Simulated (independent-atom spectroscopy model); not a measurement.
## ZnPS₃: electron backscattering and penetration

Material: ZnPS₃, density 2.829 g/cm³ (from a DFT-relaxed cell). Simulated by single-scattering Monte Carlo in a thick homogeneous target (6000 tracks per energy, so values carry statistical noise): Dirac partial-wave elastic cross sections of free atoms and continuous slowing down by the Joy-Luo formula, without straggling or secondary electrons. Tracks are followed down to 3 % of the beam energy or 100 eV, whichever is larger.

Beam tilt 70° from the normal.

```tsv
beam (keV)	backscatter coefficient	mean exit energy / beam energy	depth holding 99 % of tracks (nm)	median deposition depth (nm)	radius holding 90 % of exits (nm)
5	0.54	0.77	260	62	180
10	0.52	0.78	840	210	570
25	0.54	0.79	3900	1000	2700
```

Run: 1.0 s of CPU time on 1 thread of Intel(R) Xeon(R) Processor @ 2.60GHz (shared host), peak memory 0.87 GiB.
